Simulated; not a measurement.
TiTe2 (R3m), relaxed and computed with several functionals (plane waves, PAW).

```csv
functional,a (Å),c (Å),V (Å³/atom),ΔH_f (eV/atom)
r²SCAN+D4,3.762,20.737,28.24,-0.73
PBE+D3(BJ),3.694,19.633,25.77,-0.58
LDA,3.660,19.493,25.12,-0.60
PBE,3.761,21.123,28.75,-0.60
```

Constructed cells (a structure type filled with these elements, in neither database checked): TiTe2, R3m (Ti on 3a, Te on 3a, Te on 3a). Weakly bound layers, chains or molecules computed without a dispersion correction, so cells and soft constants are ill determined: TiTe2, R3m (Ti on 3a, Te on 3a, Te on 3a) with LDA; TiTe2, R3m (Ti on 3a, Te on 3a, Te on 3a) with PBE. All cells were relaxed under the symmetry of their starts (and spin orders); stability against distortions was not tested throughout. Rows with no word on spin ran without spin polarisation. Scalar-relativistic: spin–orbit coupling is off unless named, which matters more the heavier the elements.

Potentials: the later of the program's two PAW sets.

The program is a plane-wave DFT code.

Formation energies count from the lowest solids of the elements computed at the same level, not from gases.
